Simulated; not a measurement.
InCl in space group Cmcm (No. 63; In on 4c, Cl on 4c), PBE (plane waves, PAW), all energies at zero smearing, with the estimated change up to a 700 eV cutoff added, with one set of potentials and settings (totals compare only within such a set). Cell of 4 atoms (2 In, 2 Cl): -13358.048 eV.

```
element              reference phase  E (eV/atom)
-------  ---------------------------  -----------
In       I4/mmm, 1 atoms in the cell   -5597.8481
Cl         Cmce, 4 atoms in the cell   -1079.4982
```

Formation energy per atom, worked out: (-13358.048 − 2×(-5597.8481) − 2×(-1079.4982))/4 = -0.839 eV/atom (-81 kJ per mol of atoms), at 0 K, without zero-point energy or fitted corrections.

The first step of the workflow began from a Materials Project structure, measured or hypothetical; the Crystallography Open Database copy checked does not list it. COD files the formula under space group No. 198, so this cell is another polymorph or a model. Its standing as an ambient phase is unchecked. Symmetry was held in the PBE relaxation; its stability against distortions is not shown here. A crystal of weakly bound chains computed without a dispersion correction: the cell and the soft elastic constants depend strongly on that. The references are the lowest solids computed at this level, not always the standard phases (solids in place of the gases).

Potentials: the later of the program's two PAW sets.
